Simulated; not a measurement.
MoPt in space group Pmma (No. 51; Mo on 2e, Pt on 2f) at seven volumes, plane-wave PAW r²SCAN, shape and atoms relaxed at each. One row is withheld.

```json
[
 {"V (Å³/atom)": "13.764", "P (GPa)": "34.84"},
 {"V (Å³/atom)": "14.217", "P (GPa)": "21.17"},
 {"V (Å³/atom)": "14.671", "P (GPa)": "9.67"},
 {"V (Å³/atom)": "15.125", "P (GPa)": "0.00"},
 {"V (Å³/atom)": "15.579", "P (GPa)": "-8.11"},
 {"V (Å³/atom)": "16.032", "P (GPa)": "?"},
 {"V (Å³/atom)": "16.486", "P (GPa)": "-20.55"}
]
```

Question: Fit the shown pressures and predict the withheld one.

Answer: P = (3/2)B₀(x^(7/2) − x^(5/2))[1 + (3/4)(B′ − 4)(x − 1)] with x = (V₀/V)^(2/3). Least squares on the six rows gives V₀ = 15.125 Å³/atom, B₀ = 294 GPa, B′ = 4.84. At V = 16.032, x = 0.9619 and P = -14.87 GPa. The run itself gave -14.89 GPa.

The first step of the workflow began from a Materials Project structure, measured or hypothetical; the Crystallography Open Database copy checked does not list it. With Mo and Pt taken as one species the cell is a distorted form of hexagonal close packing (P6_3/mmc), so it may be an ordered model of a mixed-site phase. Its standing as an ambient phase is unchecked. Symmetry was held in the r²SCAN relaxation; of distortions, only those at the zone centre were tested. The run is not spin-polarised. Scalar-relativistic: spin–orbit coupling is off unless named, which matters more the heavier the elements.

Potentials: the later of the program's two PAW sets.
